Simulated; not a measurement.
An input:

Input:
```yaml
crystal:
  lattice:
    - [0.0, 1.7391618069, 1.7391618069]
    - [1.7391618069, 0.0, 1.7391618069]
    - [1.7391618069, 1.7391618069, 0.0]
  atoms:
    - { symbol: Ni, position: [0.0, 0.0, 0.0], spin: 0.66 }
kpoints:
  mp_grid: { grid: [20, 20, 20] }
  band_path:
    path:
      - [[0.0, 0.0, 0.0], [0.5, 0.0, 0.5], [0.625, 0.25, 0.625]]  # Γ-X-U
      - [[0.375, 0.375, 0.75], [0.0, 0.0, 0.0], [0.5, 0.5, 0.5], [0.5, 0.25, 0.75], [0.5, 0.0, 0.5]]  # K-Γ-L-W-X
    npoints: 18
basis: { xc_grid: 2 }
hamiltonian:
  xc: pbe
  dispersion: d3bj
  pseudopotentials: { kind: paw }
magnetization: { spin_polarized: true }
scf:
  n_extra_bands: 9
  convergence: { dr2_threshold: 0.0000000001 }
  occupations: { method: gaussian, width: 0.1 }
checkpoint: { write: metal.run }
output:
  forces: true
  stress: true
  eigenvalues: true
  cutoff_correction: 700 eV
  dos:
    e_range: [-15.0, 12.0]
    de: 0.05
    nscf_kmesh: { grid: [31, 31, 31] }
    projected: { site_lists: { cell: [Ni] } }
```

How many symmetry operations and irreducible k-points will the run report?

48 operations, 256 of 8000 k-points.

With a cutoff of 420 eV, how many plane waves at Γ?

181.

It took roughly 27 core-seconds on shared server cores.

Space group Fm-3m (fcc (Cu type)). Symmetry was held in the PBE+D3(BJ) relaxation. The final state is ferromagnetic, chosen from 3 collinear starts compared on coarse meshes (ties went to the first, and starts can fall back to one state), not a proven ground state. Textbook magnetic order: ferromagnetic. The pairwise dispersion correction was not fitted to metals.

Potentials: the later of the program's two PAW sets.

The program is a plane-wave DFT code.
